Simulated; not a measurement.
C in space group P6_222 (No. 180; C on 3c), plane-wave PAW PBEsol. The conduction-band minimum lies at M, with 3 equivalent valleys. Second derivatives d²E/dk² of the lowest band at one valley (eV·Å²), along Cartesian directions:

```tsv
direction	d²E/dk²
[100]	21.77
[010]	18.73
[001]	31.80
[110]	20.25
[101]	26.79
[011]	25.25
```

Question: Find the principal effective masses, the density-of-states mass and the conductivity mass.

Answer: Off-diagonal terms follow from H_xy = H[110] − (H_xx + H_yy)/2, and m*/mₑ = 7.620 eV·Å² over each eigenvalue: 0.24, 0.35, 0.41. One valley's DOS mass (m₁m₂m₃)^(1/3) = 0.32, conductivity mass 3/(Σ 1/mᵢ) = 0.32 mₑ.

Question: What effective density of states Nc follows at 300 K for parabolic valleys?

Answer: Nc = 2.509e19 × 3 × (0.32)^(3/2) ≈ 1.4e19 cm⁻³.

Question: With the computed static dielectric constant 8.42 (mean of the diagonal), estimate a hydrogenic donor's binding energy and radius.

Answer: E = 13.606 eV × 0.32/8.42² ≈ 61 meV; a = 0.529 Å × ε/m* ≈ 14 Å. Semilocal masses tend to be too small where the gap is.

The start of the workflow was typed in or built on a structure type; neither database checked (COD, Materials Project) lists it. It is not the phase usual at ambient conditions (space group No. 194, 227). Symmetry was held in the PBEsol relaxation; phonons on a q-mesh show no instability.

Potentials: the earlier of the program's two PAW sets. The files were generated under PBE; for other functionals the program regenerates the frozen cores, and for LDA and PBEsol the local potential too.
